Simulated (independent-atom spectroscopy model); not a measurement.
Simulated: angle-resolved photoelectron peak ratio of a uniform film on a substrate, with effective attenuation lengths from TPP-2M inelastic mean free paths (nominal band gaps) corrected for elastic scattering by the single-scattering albedo, Dirac-Hartree-Slater cross sections, magic-angle geometry in the dipole approximation. Angles are from the surface normal. Film MgO (3.38 g/cm³) on Al₂O₃ (3.95 g/cm³), photon energy 1486.7 eV, peaks Mg 1s (film) and Al 2s (substrate).

Attenuation lengths: 0.558 nm for the film peak in the film, 2.83 nm for the substrate peak in the film and 2.81 nm in the substrate.

Q: The model is R = R∞·[1 − exp(−d/(L_f cos θ))]/exp(−d/(L_s cos θ)), with L_f and L_s the lengths of the film and substrate peaks in the film, and R∞ = 3.259 the ratio of the two bulk signals. How thick is the film?

```
emission angle (°)  film/substrate ratio
                 0                  6.43
                10                  6.51
                20                  6.77
                30                  7.26
                40                  8.13
                45                  8.81
                50                  9.76
                55                  11.2
```

A: d = 2.0 nm. At normal emission 1 − exp(−d/L_f) = 0.972 and exp(−d/L_s) = 0.493, which gives R ≈ 6.43.
